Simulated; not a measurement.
Ru:
```xyz
1
Lattice="2.5400 0.0000 0.0000 -1.2700 2.1997 0.0000 0.0000 0.0000 26.0000" Properties=species:S:1:pos:R:3 pbc="T T F"
Ru     0.0000     0.0000    13.0000
```
The run is spin-polarised; directions of the spins, atom by atom: ↑.
Free-standing layer in the xy plane with vacuum along z and no interaction between images.

Relaxed with PBE.

### Question
Tabulate the total density of states from the unnamed program at the PBE level (PAW).

### Answer
States/eV per cell of 1 atom, means over 0.25 eV bins, energy of the bin centre from the Fermi level.

```
E (eV)  total
------  -----
-6.10    0.00
-5.85    0.07
-5.60    0.36
-5.35    0.64
-5.10    0.85
-4.85    0.93
-4.60    1.09
-4.35    1.03
-4.10    0.81
-3.85    1.05
-3.60    1.19
-3.35    1.53
-3.10    1.66
-2.85    1.59
-2.60    1.89
-2.35    1.53
-2.10    1.40
-1.85    1.31
-1.60    1.60
-1.35    1.72
-1.10    1.68
-0.85    1.82
-0.60    2.31
-0.35    2.22
-0.10    1.96
0.15     1.81
0.40     1.95
0.65     2.92
0.90     1.18
1.15     0.89
1.40     0.78
1.65     0.49
1.90     0.43
2.15     0.44
2.40     0.45
2.65     0.46
2.90     0.42
3.15     0.42
3.40     0.40
3.65     0.42
3.90     0.46
4.15     0.47
4.40     0.45
4.65     0.44
```

Space group P6/mmm (flat triangular-type). The layer was typed in or built on a layer type; whether it exists free-standing was not checked. It is flat by the symmetry kept. The cell was relaxed with PBE under the symmetry of its start; whether a distortion lowers the energy is not shown. The final state is ferromagnetic, chosen from 2 collinear starts compared on coarse meshes (ties went to the first, and starts can fall back to one state), not a proven ground state. Spin–orbit coupling is left out wherever it is not named.

Potentials: the later of the program's two PAW sets.
